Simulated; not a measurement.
TiO:
```xyz
2
Lattice="0.0000 2.1119 2.1119 2.1119 0.0000 2.1119 2.1119 2.1119 0.0000" Properties=species:S:1:pos:R:3 pbc="T T T"
Ti     0.0000     0.0000     0.0000
O      2.1119     2.1119     2.1119
```

Relaxed with PBEsol. Special points in fractions of this cell's reciprocal vectors: Γ (0.000, 0.000, 0.000); X (0.500, 0.000, 0.500); U (0.625, 0.250, 0.625); K (0.375, 0.375, 0.750); L (0.500, 0.500, 0.500); W (0.500, 0.250, 0.750).

Problem. List the band energies nearest the Fermi level at these points for the unnamed program at the PBEsol level (PAW).

Solution. In eV from the Fermi level; about four levels below and three above (degenerate sets whole), none deeper than 8.9 eV; … stands for higher levels left out; points with the same levels are listed once.

```csv
k,below,above
Γ,-5.80 -5.80 -5.80 -1.11 -1.11 -1.11,…
X,-8.31 -6.55 -6.55 -3.74,1.36 1.97 …
U,-8.23 -8.17 -7.31 -1.68,1.42 1.67 2.22
L,-8.02 -8.02,0.93 1.21 1.21
W,-7.92 -7.92 -0.30 -0.30,1.85 2.11 …
```

Space group Fm-3m (rock salt). The workflow started from an entry of the Crystallography Open Database (COD), which files this formula under 2 space groups. Its standing as an ambient phase is unchecked. The PBEsol relaxation kept the symmetry of its start; of distortions, only those at the zone centre were tested. The run is not spin-polarised. Without spin polarisation and U, an open-shell compound can come out a false metal.

Potentials: the later of the program's two PAW sets.
